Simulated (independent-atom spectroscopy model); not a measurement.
Model calculation of the refractive index n = 1 − δ + i β from Henke atomic scattering factors, independent atoms; the tables cover 30 eV to 30 keV.

The intended calculation: Sm₃Ni, density 7.721 g/cm³, photon energy 6930.3 eV.

**Question.** The run returned δ = 2.349e-02 and β = 4.339e-03. What was wrong with the input?

**Answer.** The density was typed in kg/m³, 1000 times too large, and δ and β scale with it. The sound input gives δ = 2.349e-05 and β = 4.339e-06. The typed input was:

```yaml
formula: Sm3Ni
density: 7721   # g/cm3
photon_energy: 6930.3   # eV
```
